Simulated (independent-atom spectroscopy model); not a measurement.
X-ray reflectivity of AlN / Si

Simulated: specular X-ray reflectivity by Parratt recursion with Névot-Croce roughness and Henke factors; no beam divergence or background; θ is the grazing angle of incidence, not 2θ. Photon energy 6930.3 eV; layers from the top.

```csv
layer,density (g/cm³),thickness (nm),roughness of its top (nm)
AlN,3.01,4.18,0.84
Si,2.33,substrate,0.82
```

```tsv
θ (°)	log₁₀ R
0.1	-0.01
0.15	-0.01
0.2	-0.02
0.25	-0.07
0.3	-0.83
0.35	-1.22
0.4	-1.51
0.45	-1.74
0.5	-1.95
0.55	-2.14
0.6	-2.32
0.65	-2.50
0.7	-2.68
0.75	-2.86
0.8	-3.04
0.85	-3.22
0.9	-3.40
0.95	-3.59
1	-3.78
1.05	-3.97
1.1	-4.15
1.15	-4.33
1.2	-4.49
1.25	-4.63
1.3	-4.75
1.35	-4.85
1.4	-4.93
1.45	-5.01
1.5	-5.08
1.55	-5.16
1.6	-5.24
1.65	-5.33
1.7	-5.43
1.75	-5.54
1.8	-5.66
1.85	-5.78
1.9	-5.92
1.95	-6.07
2	-6.22
2.05	-6.39
```

The reflectivity stays below one half from 0.3° on. Away from its ends the grid shows no minima deeper than 0.02 in log₁₀ R, and log₁₀ R is -6.4 at 2.05°.
